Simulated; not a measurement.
Y$_{2}$CTe$_{2}$:
```yaml
crystal:
  lattice:
    - [3.64253, 0.00000, 0.00000]
    - [-1.82126, 3.15452, 0.00000]
    - [0.00000, 0.00000, 41.00000]
  atoms:
    - { symbol: Te, position: [0.33333, 0.66667, 0.40822] }
    - { symbol: Y, position: [0.66667, 0.33333, 0.46698] }
    - { symbol: C, position: [0.00000, 0.00000, 0.50000] }
    - { symbol: Y, position: [0.33333, 0.66667, 0.53302] }
    - { symbol: Te, position: [0.66667, 0.33333, 0.59178] }
```
The layer is periodic in x and y and isolated along z.

Relaxed with PBE. Special points in fractions of this cell's reciprocal vectors: Γ (0.000, 0.000, 0.000); M (0.500, 0.000, 0.000); K (0.333, 0.333, 0.000).

Task: List the band energies nearest the Fermi level at these points for PBE with spin–orbit coupling (plane waves, PAW).

Result: In eV from the Fermi level; about four levels below and three above (degenerate sets whole), none deeper than 8.9 eV; points with the same levels are listed once.

```csv
k,below,above
Γ,-0.93 -0.93 -0.92 -0.92,1.05 1.05 1.42 1.42
M,-0.95 -0.95 -0.84 -0.84,0.03 0.03 0.25 0.25
K,-1.28 -1.28 -0.81 -0.81,2.24 2.24 3.06 3.06
```

Space group P-3m1 (M2XT2 MXene (fcc sites)-type). The layer was typed in or built on a layer type; whether it exists free-standing was not checked. The PBE relaxation kept the symmetry of its start; whether a distortion lowers the energy is not shown. The run is not spin-polarised.

Potentials: the later of the program's two PAW sets.
